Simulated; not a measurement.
Be12Mo:
```
CELL_PARAMETERS angstrom
     -3.59093     3.59093     2.09061
      3.59093    -3.59093     2.09061
      3.59093     3.59093    -2.09061
ATOMIC_POSITIONS crystal
  Mo 0.00000 0.00000 0.00000
  Be 0.50000 0.50000 0.50000
  Be 0.00000 0.00000 0.50000
  Be 0.50000 0.00000 0.00000
  Be 0.00000 0.50000 0.00000
  Be 0.00000 0.35029 0.35029
  Be 0.00000 0.64971 0.64971
  Be 0.35029 0.00000 0.35029
  Be 0.64971 0.00000 0.64971
  Be 0.50000 0.28926 0.78926
  Be 0.50000 0.71074 0.21074
  Be 0.28926 0.50000 0.78926
  Be 0.71074 0.50000 0.21074
```

Relaxed with PBEsol. Special points in fractions of this cell's reciprocal vectors: Γ (0.000, 0.000, 0.000); X (0.000, 0.000, 0.500); M (-0.500, 0.500, 0.500); Z (0.335, 0.335, -0.335); Z0 (-0.335, 0.665, 0.335); P (0.250, 0.250, 0.250); N (0.000, 0.500, 0.000).

Problem. List the band energies nearest the Fermi level at these points for plane-wave PAW PBEsol.

Solution. In eV from the Fermi level; about four levels below and three above (degenerate sets whole), none deeper than 8.9 eV; points with the same levels are listed once.

```tsv
k	below	above
Γ	-2.73 -2.73 -1.57 -0.32	0.58 2.38 2.38
X	-1.11 -1.06 -0.17 -0.12	0.28 0.44 3.41
M	-3.07 -3.07 -2.36 -2.27 -2.25	0.78 0.78 1.74 1.74
Z	-1.56 -1.56 -1.36 -0.54	0.77 2.03 2.03
P	-1.17 -0.58 -0.54 -0.54	0.84 2.63 2.63
N	-2.44 -2.10 -0.85 -0.06	0.21 0.34 2.28
```

Space group I4/mmm. The start of the workflow was typed in or built on a structure type, not taken from a measured structure. MoBe12 is a known compound of the ThMn12 type. Symmetry was held in the PBEsol relaxation; its stability against distortions is not shown here. No spin polarisation was allowed. Scalar-relativistic: spin–orbit coupling is off unless named, which matters more the heavier the elements.

Potentials: the earlier of the program's two PAW sets. The files were generated under PBE; for other functionals the program regenerates the frozen cores, and for LDA and PBEsol the local potential too.
